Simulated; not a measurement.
A starting guess for Ir:

```
CELL_PARAMETERS angstrom
      0.00000     1.92000     1.92000
      1.92000     0.00000     1.92000
      1.92000     1.92000     0.00000
ATOMIC_POSITIONS crystal
  Ir 0.00000 0.00000 0.00000
```

What pressure does the unnamed program at the r²SCAN level (PAW) find here?

1.1 GPa.

Cell and atoms are relaxed under the start's symmetry. What changes?

The volume grows by 0.3 % and the energy changes by 0 meV/atom; space group Fm-3m. Structure at the end of this first relaxation, on a 15×15×15 k-mesh:
```
CELL_PARAMETERS angstrom
      0.00000     1.92194     1.92194
      1.92194     0.00000     1.92194
      1.92194     1.92194     0.00000
ATOMIC_POSITIONS crystal
  Ir 0.00000 0.00000 0.00000
```

The r²SCAN relaxation kept the symmetry of its start. No spin polarisation was allowed. Scalar-relativistic: spin–orbit coupling is off unless named, which matters more the heavier the elements.

Potentials: the later of the program's two PAW sets.
